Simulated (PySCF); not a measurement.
# Data sheet of F3Te+ (SMILES F[Te+](F)F)

**Molecular properties.** Highest occupied level: -16.55 eV (PBE/def2-TZVPD, PySCF) [1]. Highest occupied level: -18.18 eV (PBE0/def2-TZVPD, PySCF) [1]. Mean static polarisability: 32.7 bohr³ (PBE/def2-TZVPD, PySCF) [1]. Mean static polarisability: 31.4 bohr³ (PBE0/def2-TZVPD, PySCF) [1]. Orbital gap: 6.00 eV (PBE/def2-TZVPD, PySCF) [1]. Orbital gap: 8.41 eV (PBE0/def2-TZVPD, PySCF) [1].

[1] gas phase, geometry B3LYP-D3(BJ)/def2-SVP.

Levels differ between rows, so values are not all on one footing.
